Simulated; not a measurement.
Data:

MnF2:
```cif
data_F4Mn2
_chemical_formula_sum 'Mn2 F4'
_space_group_name_H-M_alt 'P 1'
_space_group_IT_number 1
_cell_length_a 4.93621
_cell_length_b 4.93621
_cell_length_c 3.32089
_cell_angle_alpha 90.000
_cell_angle_beta 90.000
_cell_angle_gamma 90.000
loop_
_space_group_symop_operation_xyz
  'x, y, z'
loop_
_atom_site_label
_atom_site_type_symbol
_atom_site_fract_x
_atom_site_fract_y
_atom_site_fract_z
_atom_site_occupancy
Mn1 Mn 0.50000 0.50000 0.50000 1
Mn2 Mn 0.00000 0.00000 0.00000 1
F1 F 0.69651 0.30349 0.00000 1
F2 F 0.30349 0.69651 0.00000 1
F3 F 0.19651 0.19651 0.50000 1
F4 F 0.80349 0.80349 0.50000 1
```
The run is spin-polarised.

This is the PBE-relaxed structure.

Task: All from the unnamed program at the PBE level (PAW), unless another level is named. Estimate the magnetic order.

Result: antiferromagnetic.

Space group P4_2/mnm (rutile). The PBE relaxation kept the symmetry of its start, as lowered by the spin order. Magnetic state: antiferromagnetic, chosen from 5 collinear starts compared on coarse meshes (ties went to the first, and starts can fall back to one state), not a proven ground state. No Hubbard U is applied.

Potentials: the later of the program's two PAW sets.
